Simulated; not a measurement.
BiCuP$_{2}$S$_{6}$:
```yaml
crystal:
  lattice:
    - [6.26031, 0.00000, 0.00000]
    - [-3.13015, 5.42159, 0.00000]
    - [0.00000, 0.00000, 33.00000]
  atoms:
    - { symbol: P, position: [0.00000, 0.00000, 0.53290] }
    - { symbol: S, position: [0.99114, 0.30682, 0.55228] }
    - { symbol: S, position: [0.31568, 0.00886, 0.55228] }
    - { symbol: S, position: [0.69318, 0.68432, 0.55228] }
    - { symbol: Cu, position: [0.33333, 0.66667, 0.54142] }
    - { symbol: Bi, position: [0.66667, 0.33333, 0.49167] }
    - { symbol: P, position: [0.00000, 0.00000, 0.46454] }
    - { symbol: S, position: [0.03924, 0.71181, 0.44772] }
    - { symbol: S, position: [0.67257, 0.96076, 0.44772] }
    - { symbol: S, position: [0.28819, 0.32743, 0.44772] }
```
The layer is periodic in x and y and isolated along z.

Relaxed with r²SCAN+D4.

Problem. All from the unnamed program at the r²SCAN+D4 level (PAW), unless another level is named. Give the electron effective mass, in the valley at K.

Solution. 0.60 mₑ.

Problem. And the ionisation potential (Kohn–Sham)?

Solution. 6.04 from the upper, 6.32 eV from the lower vacuum level.

Space group P3 (polar CuInP2S6-type). The layer was typed in or built on a layer type; whether it exists free-standing was not checked. The r²SCAN+D4 relaxation kept the symmetry of its start; whether a distortion lowers the energy is not shown. The run is not spin-polarised. Spin–orbit coupling is left out wherever it is not named.

Potentials: the later of the program's two PAW sets.

Edges and masses are those of Kohn–Sham bands, whose gap is no quasiparticle gap.
